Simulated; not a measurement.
SnMo₂N in space group P6_3/mmc (No. 194; Sn on 2d, Mo on 4f, N on 2a), DFT-PBEsol with PAW potentials, all energies at zero smearing, with the estimated change up to a 700 eV cutoff added, with one set of potentials and settings (totals compare only within such a set). Cell of 8 atoms (2 Sn, 4 Mo, 2 N): -32247.841 eV.

```
element                reference phase  E (eV/atom)
-------  -----------------------------  -----------
Sn       I4_1/amd, 2 atoms in the cell   -5949.8528
Mo          Im-3m, 1 atoms in the cell   -4897.5018
N            Pa-3, 8 atoms in the cell    -378.4910
```

Formation energy per atom, worked out: (-32247.841 − 2×(-5949.8528) − 4×(-4897.5018) − 2×(-378.4910))/8 = -0.143 eV/atom (-14 kJ per mol of atoms), at 0 K, without zero-point energy or fitted corrections.

The start of the workflow was typed in or built on a structure type; neither database checked (COD, Materials Project) lists it. Its standing as an ambient phase is unchecked. Symmetry was held in the PBEsol relaxation; its stability against distortions is not shown here. The workflow began spin-polarised and lost its moments. The references are the lowest solids computed at this level, not always the standard phases (solids in place of the gases). Scalar-relativistic: spin–orbit coupling is off unless named, which matters more the heavier the elements.

Potentials: the earlier of the program's two PAW sets. The files were generated under PBE; for other functionals the program regenerates the frozen cores, and for LDA and PBEsol the local potential too.
